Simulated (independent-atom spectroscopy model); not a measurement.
Ho₄MgRu: electron backscattering and penetration

Material: Ho₄MgRu, density 8.291 g/cm³ (from a DFT-relaxed cell). Monte Carlo simulation with 6000 electron tracks, free-atom Dirac elastic cross sections and the Joy-Luo stopping power; no straggling, secondaries or channelling.

Beam tilt 60° from the normal.

```tsv
beam (keV)	backscatter coefficient	mean exit energy / beam energy	depth holding 99 % of tracks (nm)	median deposition depth (nm)	radius holding 90 % of exits (nm)
5	0.59	0.79	130	30	73
7	0.59	0.79	210	52	120
10	0.59	0.81	370	90	200
```

Run: 0.60 s of CPU time on 1 thread of Intel(R) Xeon(R) Processor @ 2.60GHz (shared host), peak memory 0.87 GiB.
